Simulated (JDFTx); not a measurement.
An input for a modified build of JDFTx (TiSi(010), linear PCM (GLSSA13), water, 1 M KCl; bohr, hartree) and the course of its log:

```
lattice \
  6.8629939558 0.0000000000 0.0000000000 \
  0.0000000000 12.3063311606 0.0000000000 \
  0.0000000000 0.0000000000 46.2982900533
coords-type Lattice
ion Si 0.2500000000 0.5669565964 -0.1724768192 0
ion Si 0.2500000000 0.0439300000 -0.1313794780 0
ion Si 0.7500000000 0.9560700000 -0.0724360320 0
ion Si 0.7500000000 0.4560700000 -0.0294717230 0
ion Si 0.2500000000 0.5439300000 0.0294717230 0
ion Si 0.2500000000 0.0439300000 0.0724360320 0
ion Si 0.7500000000 0.9560700000 0.1313794780 0
ion Si 0.7500000000 0.4330434036 0.1724768192 0
ion Ti 0.7500000000 0.3243200000 -0.1280409800 0
ion Ti 0.2500000000 0.6756800000 -0.0757745300 0
ion Ti 0.2500000000 0.1756800000 -0.0261332250 0
ion Ti 0.7500000000 0.8243200000 0.0261332250 0
ion Ti 0.7500000000 0.3243200000 0.0757745300 0
ion Ti 0.2500000000 0.6756800000 0.1280409800 0
ion-species pseudo/si_pbe_v1.upf
ion-species pseudo/ti_pbe_v1.4.upf
elec-cutoff 20 100
elec-ex-corr gga-PBE
coulomb-interaction Slab 001
coulomb-truncation-embed 0 0 0
kpoint-folding 6 4 1
elec-smearing Fermi 0.01
elec-n-bands 72
electronic-scf nIterations 100 energyDiffThreshold 1e-08
fluid LinearPCM
pcm-variant GLSSA13
fluid-solvent H2O
fluid-cation K+ 1
fluid-anion Cl- 1
fluid-minimize nIterations 400 knormThreshold 1e-12
wavefunction read vac.wfns
elec-initial-eigenvals vac.eigenvals
dump-name f0.$VAR
dump End State Ecomponents EigStats BandEigs Forces ElecDensity IonicPositions Fillings Kpoints Dtot FluidDebug BoundCharge FluidDensity
```

```
[one cycle in 5 is shown, and the last three; fluid-solver lines are left out]
	FillingsUpdate:  mu: -0.164260050  nElectrons: 104.000000
SCF: Cycle:  0   F: -381.798511982561308   dF: +2.936e-04   |Residual|: 9.728e-03   |deigs|: 1.480e-05
	FillingsUpdate:  mu: -0.163778666  nElectrons: 104.000000
SCF: Cycle:  5   F: -381.799354295977139   dF: -3.579e-05   |Residual|: 1.834e-03   |deigs|: 1.765e-04
	FillingsUpdate:  mu: -0.160711055  nElectrons: 104.000000
SCF: Cycle: 10   F: -381.799869620600191   dF: -1.874e-04   |Residual|: 1.926e-03   |deigs|: 1.002e-03
	FillingsUpdate:  mu: -0.155968104  nElectrons: 104.000000
SCF: Cycle: 15   F: -381.800204841359061   dF: -1.124e-03   |Residual|: 9.908e-03   |deigs|: 7.030e-03
	FillingsUpdate:  mu: -0.148966123  nElectrons: 104.000000
SCF: Cycle: 20   F: -381.796210464586693   dF: -2.003e-03   |Residual|: 2.360e-02   |deigs|: 1.821e-03
	FillingsUpdate:  mu: -0.157902780  nElectrons: 104.000000
SCF: Cycle: 25   F: -381.799504384079171   dF: -1.343e-02   |Residual|: 1.162e-02   |deigs|: 1.569e-02
	FillingsUpdate:  mu: -0.157578005  nElectrons: 104.000000
SCF: Cycle: 30   F: -381.799360162249172   dF: -8.200e-04   |Residual|: 1.236e-02   |deigs|: 2.290e-03
	FillingsUpdate:  mu: -0.152309293  nElectrons: 104.000000
SCF: Cycle: 35   F: -381.799027824086693   dF: +2.186e-04   |Residual|: 1.737e-02   |deigs|: 6.486e-04
	FillingsUpdate:  mu: -0.156867887  nElectrons: 104.000000
SCF: Cycle: 40   F: -381.801232002145014   dF: -2.668e-03   |Residual|: 2.094e-03   |deigs|: 8.264e-03
	FillingsUpdate:  mu: -0.151528394  nElectrons: 104.000000
SCF: Cycle: 45   F: -381.803193170520217   dF: -6.890e-04   |Residual|: 1.867e-03   |deigs|: 2.465e-03
	FillingsUpdate:  mu: -0.151529249  nElectrons: 104.000000
SCF: Cycle: 50   F: -381.803330980870044   dF: -3.552e-06   |Residual|: 2.564e-03   |deigs|: 4.907e-05
	FillingsUpdate:  mu: -0.148051808  nElectrons: 104.000000
SCF: Cycle: 55   F: -381.804443856691535   dF: +1.193e-06   |Residual|: 5.243e-03   |deigs|: 9.795e-05
	FillingsUpdate:  mu: -0.150104724  nElectrons: 104.000000
SCF: Cycle: 60   F: -381.803675672937914   dF: +3.635e-04   |Residual|: 4.145e-03   |deigs|: 7.956e-04
	FillingsUpdate:  mu: -0.148874911  nElectrons: 104.000000
SCF: Cycle: 65   F: -381.803957162827658   dF: +5.237e-05   |Residual|: 5.494e-03   |deigs|: 2.230e-04
	FillingsUpdate:  mu: -0.149496491  nElectrons: 104.000000
SCF: Cycle: 70   F: -381.803888179373985   dF: +3.130e-04   |Residual|: 4.155e-03   |deigs|: 7.449e-04
	FillingsUpdate:  mu: -0.144979573  nElectrons: 104.000000
SCF: Cycle: 75   F: -381.804634268985126   dF: -1.860e-04   |Residual|: 8.088e-03   |deigs|: 1.304e-03
	FillingsUpdate:  mu: -0.145996694  nElectrons: 104.000000
SCF: Cycle: 80   F: -381.804977973598056   dF: -1.019e-04   |Residual|: 4.944e-03   |deigs|: 6.209e-04
	FillingsUpdate:  mu: -0.143178940  nElectrons: 104.000000
SCF: Cycle: 85   F: -381.805624672726822   dF: +5.975e-05   |Residual|: 3.490e-03   |deigs|: 1.816e-04
	FillingsUpdate:  mu: -0.141510394  nElectrons: 104.000000
SCF: Cycle: 90   F: -381.805731321826102   dF: -7.096e-05   |Residual|: 1.980e-03   |deigs|: 3.846e-04
	FillingsUpdate:  mu: -0.141532570  nElectrons: 104.000000
SCF: Cycle: 95   F: -381.805766001880613   dF: -6.205e-07   |Residual|: 1.905e-04   |deigs|: 1.062e-04
	FillingsUpdate:  mu: -0.141465287  nElectrons: 104.000000
SCF: Cycle: 97   F: -381.805766352832734   dF: -1.859e-07   |Residual|: 1.063e-04   |deigs|: 1.299e-05
	FillingsUpdate:  mu: -0.141503302  nElectrons: 104.000000
SCF: Cycle: 98   F: -381.805766293854560   dF: +5.898e-08   |Residual|: 1.420e-04   |deigs|: 3.922e-05
	FillingsUpdate:  mu: -0.141519970  nElectrons: 104.000000
SCF: Cycle: 99   F: -381.805766151952128   dF: +1.419e-07   |Residual|: 9.452e-05   |deigs|: 1.875e-05
SCF: None of the convergence criteria satisfied after 100 iterations.
IonicMinimize: Iter:   0  F: -381.805766151952128  |grad|_K:  0.000e+00
IonicMinimize: Converged (|grad|_K<1.000000e-04).
```

This run gave no converged result. The electronic loop ended without meeting its threshold, so the last energy, levels and forces aren't results.
